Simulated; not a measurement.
## BaTiO3: from a starting cell to a relaxed one

The start is a generated cell, BaTiO3 placed in the AFLOW prototype ABC3_hR10_167_a_b_e (as in LiNbO3). A full variable-cell relaxation at zero pressure is run with PBEsol (plane waves to 420 eV, PAW, scalar-relativistic). First-step values are on the input's coarse k-mesh.

Input (later rounds restart from its end on a renewed k-mesh):
Input:
```yaml
crystal:
  lattice:
    - [2.8629277, 1.6529121, 5.0013388]
    - [-2.8629277, 1.6529121, 5.0013388]
    - [0, -3.3058242, 5.0013388]
  atoms:
    - { symbol: Ba, position: [0.25, 0.25, 0.25] }
    - { symbol: Ba, position: [0.75, 0.75, 0.75] }
    - { symbol: Ti, position: [0, 0, 0] }
    - { symbol: Ti, position: [0.5, 0.5, 0.5] }
    - { symbol: O, position: [0.64243, 0.85757, 0.25] }
    - { symbol: O, position: [0.25, 0.64243, 0.85757] }
    - { symbol: O, position: [0.85757, 0.25, 0.64243] }
    - { symbol: O, position: [0.35757, 0.14243, 0.75] }
    - { symbol: O, position: [0.75, 0.35757, 0.14243] }
    - { symbol: O, position: [0.14243, 0.75, 0.35757] }
basis: { ecutwfc: 420, ecutrho_ratio: 4, xc_grid: 2, fft_grid_basis: typed }
kpoints: { mp_grid: { grid: [5, 5, 5] } }
hamiltonian:
  xc: pbesol
  dispersion: none
  pseudopotentials: { paw: { folder: ./paw }, kind: paw }
scf: { occupations: { method: fermi_dirac, width: 0.05 } }
relax: { f_tol: 0.01, max_steps: 100, cell: { stress_tol: 0.02 } }
output: { forces: true, stress: true }
```

Initial pressure: -6.8 GPa (negative: the cell is under tension)
Largest initial force: 4.02 eV/Å, on O5, O6, O7, O8, O9, O10 (atoms numbered as listed)
Outcome: The space group goes from R-3c (No. 167) to Pm-3m (No. 221); the end is cubic perovskite type, with 5 atoms in the primitive cell
Energy released: 0.61 eV/atom
Volume change: -11.9 %, from 14.20 to 12.52 Å³/atom
Band gap at the end: 1.82 eV, indirect (valence top at R, conduction bottom at Γ) (no spin-orbit coupling)
Optimiser moves: 8

Final structure:

Space group Pm-3m (No. 221); a = b = c = 3.970 Å, α = β = γ = 90.00°

```json
[
 {"atom": "Ba", "site": "1b", "symmetry": "m-3m", "x": "0.5000", "y": "0.5000", "z": "0.5000"},
 {"atom": "Ti", "site": "1a", "symmetry": "m-3m", "x": "0.0000", "y": "0.0000", "z": "0.0000"},
 {"atom": "O", "site": "3d", "symmetry": "4/mm.m", "x": "0.0000", "y": "0.0000", "z": "0.5000"}
]
```

Final values are on a 8×8×8 k-mesh of the relaxed cell. No spin polarisation in the result.

The run could not lower the symmetry of its start; a shaken copy of this end point relaxes with PBEsol to R3m (No. 160), 4 meV/atom lower.

This is a high-temperature form of BaTiO3; at low temperature it distorts.
